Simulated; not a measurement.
BiTeBr:
```xyz
3
Lattice="4.2957 0.0000 0.0000 -2.1479 3.7202 0.0000 0.0000 0.0000 6.6799" Properties=species:S:1:pos:R:3 pbc="T T T"
Bi     0.0000     0.0000     0.0459
Te     0.0000     2.4801     1.7768
Br     2.1479     1.2401     4.8572
```

Relaxed with r²SCAN+D4. Independent-particle spectrum: no excitons, no local fields, no scissors shift; 0.1 eV broadening; ε₁ of the summed bands alone.

Tabulate the dielectric function from plane-wave PAW r²SCAN+D4.



| E (eV) | ε₁ xx | ε₂ xx | ε₁ zz | ε₂ zz |
|---|---|---|---|---|
| 0.0 | 10.70 | 0.00 | 8.76 | 0.00 |
| 0.5 | 10.91 | 0.00 | 8.89 | 0.00 |
| 1.0 | 11.64 | 0.00 | 9.34 | 0.00 |
| 1.5 | 13.38 | 0.04 | 10.52 | 0.15 |
| 2.0 | 17.60 | 1.15 | 12.19 | 1.23 |
| 2.5 | 21.88 | 10.29 | 13.29 | 2.43 |
| 3.0 | 15.39 | 19.27 | 15.28 | 8.20 |
| 3.5 | 3.19 | 21.61 | 14.14 | 11.69 |
| 4.0 | -5.16 | 18.02 | 8.31 | 19.12 |
| 4.5 | -5.80 | 10.03 | -3.18 | 21.61 |
| 5.0 | -6.12 | 5.89 | -7.77 | 9.21 |
| 5.5 | -4.77 | 2.52 | -5.37 | 4.25 |
| 6.0 | -2.06 | 1.49 | -3.06 | 2.99 |
| 6.5 | -0.85 | 1.78 | -2.44 | 1.47 |
| 7.0 | -0.23 | 1.68 | -0.25 | 1.11 |
| 7.5 | 0.43 | 1.66 | 0.93 | 2.08 |
| 8.0 | 1.70 | 1.48 | 0.01 | 2.23 |
| 8.5 | 0.88 | 4.36 | 2.34 | 3.02 |
| 9.0 | -1.06 | 3.26 | -0.23 | 3.73 |
| 9.5 | -0.82 | 2.50 | -0.67 | 3.75 |
| 10.0 | -0.55 | 2.14 | -0.82 | 2.54 |
| 10.5 | -0.41 | 1.80 | -0.72 | 2.33 |
| 11.0 | -0.43 | 1.96 | -0.65 | 2.11 |
| 11.5 | -0.43 | 1.56 | -0.76 | 1.77 |
| 12.0 | -0.37 | 1.45 | -0.82 | 1.65 |

From ε at 1.8 eV (xx: 15.34 + 0.44i), find n, k, the normal reflectivity and the absorption coefficient.

n = 3.92, k = 0.056, R = 35 %, α = 2kE/ħc = 10000 cm⁻¹.

With all bands, ε∞ without local fields is 10.8 (xx = yy), 8.84 (zz).

Space group P3m1. The workflow started from a Materials Project entry (that database holds measured and hypothetical structures alike); the Crystallography Open Database copy checked does not list it. With Te and Br taken as one species the cell has the higher symmetry P-3m1, so it may be an ordered model of a mixed-site phase. Its standing as an ambient phase is unchecked. The r²SCAN+D4 relaxation kept the symmetry of its start; whether a distortion lowers the energy is not shown. Scalar-relativistic: spin–orbit coupling is off unless named, which matters more the heavier the elements.

Potentials: the later of the program's two PAW sets.
